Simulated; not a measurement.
Structure relaxation, CoSn$_{3}$

The relaxed structure here is a generated cell of CoSn3: the first start was made by placing the elements on the sites of a structure type, and the end was not matched to a known phase here, so it may be hypothetical.

The start is a generated cell, CoSn3 built in the AFLOW prototype AB3_tP4_123_a_ce (L6_0, as in Ti3Cu). Cell shape, volume and atoms are optimised at zero target pressure with PBEsol (plane waves to 420 eV, PAW, scalar-relativistic). The first steps use a coarse 7×7×8 k-mesh.

Input geometry:
```
CoSn3
1.0
    4.57332     0.00000     0.00000
    0.00000     4.57332     0.00000
    0.00000     0.00000     3.95298
Sn Co
3 1
Direct
  0.50000   0.50000   0.00000
  0.00000   0.50000   0.50000
  0.50000   0.00000   0.50000
  0.00000   0.00000   0.00000
```
Spin-polarised start, with parallel moments on Co.

What pressure does the first self-consistent step give?

+2.0 GPa (positive: the cell is compressed).

Does the structure survive the relaxation? Give the final space group.

The space group goes from P4/mmm (No. 123) to Pm-3m (No. 221); the end is Cu3Au type, with 4 atoms in the primitive magnetic cell.

How does the volume change?

+3.0 %, from 20.67 to 21.28 Å³/atom.

What band gap does the relaxed structure have at this level?

No gap (metallic).

Final values are on a 11×11×11 k-mesh of the relaxed cell. Spin state reached: ferromagnetic (net 0.31 μB/atom), from parallel starting moments; other spin orders were not run from this start.

The run could not lose the symmetry of its start, so the end can be a saddle point.

All atoms sit on sites fixed by symmetry, so only the cell could relax.
